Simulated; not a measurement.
Here is the system:

Ba2HfO4:
```cif
data_Ba4Hf2O8
_chemical_formula_sum 'Ba4 Hf2 O8'
_space_group_name_H-M_alt 'I4/mmm'
_space_group_IT_number 139
_space_group_name_Hall '-I 4 2'
_cell_length_a 4.14679
_cell_length_b 4.14679
_cell_length_c 13.33409
_cell_angle_alpha 90.000
_cell_angle_beta 90.000
_cell_angle_gamma 90.000
loop_
_atom_site_label
_atom_site_type_symbol
_atom_site_symmetry_multiplicity
_atom_site_Wyckoff_symbol
_atom_site_fract_x
_atom_site_fract_y
_atom_site_fract_z
_atom_site_occupancy
Ba1 Ba 4 e 0.00000 0.00000 0.35264 1
Hf1 Hf 2 a 0.00000 0.00000 0.00000 1
O1 O 4 c 0.00000 0.50000 0.00000 1
O2 O 4 e 0.00000 0.00000 0.15739 1
```
(The calculation used a cell of 7 atoms; values per cell refer to that cell.)

This is the PBEsol-relaxed structure.

All from the unnamed program at the PBEsol level (PAW), unless another level is named. Predict the smallest direct gap on the standard path.

3.54 eV.

And the formation energy from the elements (no fitted shifts)?

-3.18 eV/atom.

Next, the conduction-band minimum?

at M.

What about the weight of the valence-edge state by species (Voronoi cells)?

O 92 %, Ba 6 %.

The workflow started from a Materials Project entry (that database holds measured and hypothetical structures alike); the Crystallography Open Database copy checked does not list it. Its standing as an ambient phase is unchecked. The PBEsol relaxation kept the symmetry of its start; whether a distortion lowers the energy is not shown. The run is not spin-polarised. The references are the lowest solids computed at this level, not always the standard phases (solids in place of the gases). Scalar-relativistic: spin–orbit coupling is off unless named, which matters more the heavier the elements.

Potentials: the later of the program's two PAW sets.
